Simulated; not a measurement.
A generated cell, not matched to a known phase here, of Ca₃Mg: Fm-3m (No. 225), cF16; a = 8.3374 Å, b = 8.3374 Å, c = 8.3374 Å, α = 90.00°, β = 90.00°, γ = 90.00°; Ca 8c (0.250, 0.250, 0.250); Ca 4a (0.000, 0.000, 0.000); Mg 4b (0.500, 0.500, 0.500). Method: r2SCAN (plane waves to 500 eV, PAW, scalar-relativistic). Element references, the lowest calculated here: Mg (P6₃/mmc), Ca (Fm-3m).

Total energies (eV/atom, σ → 0; comparable only within this code, potentials and settings):

```
phase          E (eV/atom)
-------------  -----------
Ca3Mg (Fm-3m)    -1847.856
Mg (P6₃/mmc)     -1926.407
Ca (Fm-3m)       -1821.674
```

Problem. What is the formation energy of this Fm-3m form of Ca3Mg from the elements?

Solution. E_f = -1847.856 − [3 × (-1821.674) + 1 × (-1926.407)] / 4 = 0.00 eV/atom (0.0 eV per formula unit).

A lower structure of this composition may exist.

Static energies, no anion corrections, no zero-point energy. Values are rounded to 0.01 eV/atom. Not shown to be the ambient phase of their composition (a lower form may be missing, and a cell relaxed within its start's symmetry can be a saddle point): Ca3Mg (Fm-3m). The compounds carry no spin polarisation.
